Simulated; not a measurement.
## Two-dimensional SrO, first-principles data

SrO:
```yaml
crystal:
  lattice:
    - [3.55485, 0.00000, 0.00000]
    - [0.00000, 3.55485, 0.00000]
    - [0.00000, 0.00000, 31.00000]
  atoms:
    - { symbol: Sr, position: [0.00000, 0.50000, 0.45855] }
    - { symbol: O, position: [0.50000, 0.00000, 0.46193] }
    - { symbol: O, position: [0.00000, 0.50000, 0.53807] }
    - { symbol: Sr, position: [0.50000, 0.00000, 0.54145] }
```
Free-standing layer in the xy plane with vacuum along z and no interaction between images.

Method: plane-wave PAW r²SCAN+D4. Lattice and atoms are relaxed at this level; other levels are named.

Structure:

```
Quantity                                    Result
-------------------------------------  -----------
In-plane lattice                       a = 3.555 Å
Distance between the outermost nuclei       2.57 Å
```

Electronic structure:

```
Quantity                                                                                         Value
--------------------------------------------------------------------  --------------------------------
Band gap                                                                              2.50 eV (direct)
Valence-band maximum                                                                              at Γ
Conduction-band minimum                                                                           at Γ
Ionisation potential (Kohn–Sham)                                                               3.41 eV
Electron affinity (Kohn–Sham)                                                                  0.91 eV
Electron effective mass, in the valley at Γ                                                    0.87 mₑ
Hole effective mass, in the valley at Γ                               band 1: 0.89 mₑ; band 2: 0.48 mₑ
Electron effective mass with spin–orbit coupling, in the valley at Γ                           0.87 mₑ
Hole effective mass with spin–orbit coupling, in the valley at Γ                               0.62 mₑ
Gap with spin–orbit coupling                                                                   2.48 eV
HSE06 gap on the r²SCAN+D4 cell                                                                3.12 eV
HSE06 ionisation potential                                                                     4.07 eV
```

Space group P4/nmm (square). The layer was typed in or built on a layer type; whether it exists free-standing was not checked. The cell was relaxed with r²SCAN+D4 under the symmetry of its start; whether a distortion lowers the energy is not shown. Spin–orbit coupling is left out wherever it is not named. The two hole masses without it hold along Γ–X: these bands meet at Γ and are strongly warped, and along Γ–M band 1 is much heavier and band 2 lighter.

Potentials: the later of the program's two PAW sets.
